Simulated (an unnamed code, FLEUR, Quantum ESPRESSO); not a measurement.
**LaBi: programs and potentials compared**

```
CELL_PARAMETERS angstrom
0.00000 3.28250 3.28250
3.28250 0.00000 3.28250
3.28250 3.28250 0.00000
ATOMIC_POSITIONS crystal
Bi 0.50000 0.50000 0.50000
La 0.00000 0.00000 0.00000
```

Alike in all runs: task equation of state; functional PBEsol; k mesh 7 × 7 × 7; occupations fermi-dirac, width 0.05 eV; no spin polarisation; no spin-orbit coupling.

| program and potentials | plane-wave cutoff (eV) | notes | equilibrium volume (Å³/atom) | bulk modulus (GPa) |
| --- | --- | --- | --- | --- |
| unnamed code, PseudoDojo PBEsol stringent | 1497 | - | 35.22 | 52.9 |
| Quantum ESPRESSO, PseudoDojo 0.4.1 SR PBEsol standard | 1497 | - | 35.23 | 53.0 |
| FLEUR, all-electron, FLAPW | - | - | 35.29 | 52.9 |

The equilibrium volume spans 35.22 (unnamed code, PseudoDojo PBEsol stringent) to 35.29 Å³/atom (FLEUR, all-electron, FLAPW), with all-electron results at 35.29. The bulk modulus spans 52.9 (FLEUR, all-electron, FLAPW) to 53.0 GPa (Quantum ESPRESSO, PseudoDojo 0.4.1 SR PBEsol standard), with all-electron results at 52.9. For a metal such a mesh isn't converged, which the comparison doesn't need.

The functional is the same throughout but for its coding, so the spread measures potentials, basis and numerics; runs on potential files found faulty are left out.

Wall time of the runs with 2 atoms in the input, where recorded: PBEsol equation of state in the unnamed code, 36 s on 2 threads of AMD EPYC 7B13 (Zen 3). The hosts were shared, and the unnamed code was a development build. Quantum ESPRESSO was version 7.5.
